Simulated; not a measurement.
TiB$_{2}$ in space group P6/mmm (No. 191; Ti on 1a, B on 2d) at seven volumes, LDA (plane waves, PAW), shape and atoms relaxed at each. One row is withheld.

```csv
V (Å³/atom),P (GPa)
7.440,?
7.685,19.31
7.930,8.93
8.176,-0.03
8.421,-7.76
8.666,-14.45
8.911,-20.22
```

Problem. Fit the shown pressures and predict the withheld one.

Solution. Third-order Birch–Murnaghan: P = (3/2)B₀(x^(7/2) − x^(5/2))[1 + (3/4)(B′ − 4)(x − 1)] with x = (V₀/V)^(2/3). Least squares on the six rows gives V₀ = 8.175 Å³/atom, B₀ = 277.2 GPa, B′ = 3.88. At V = 7.440, x = 1.0648 and P = 31.35 GPa. The run itself gave 31.35 GPa.

The cell was relaxed with LDA under the symmetry of its start. No spin polarisation was allowed.

Potentials: the earlier of the program's two PAW sets. The files were generated under PBE; for other functionals the program regenerates the frozen cores, and for LDA and PBEsol the local potential too.
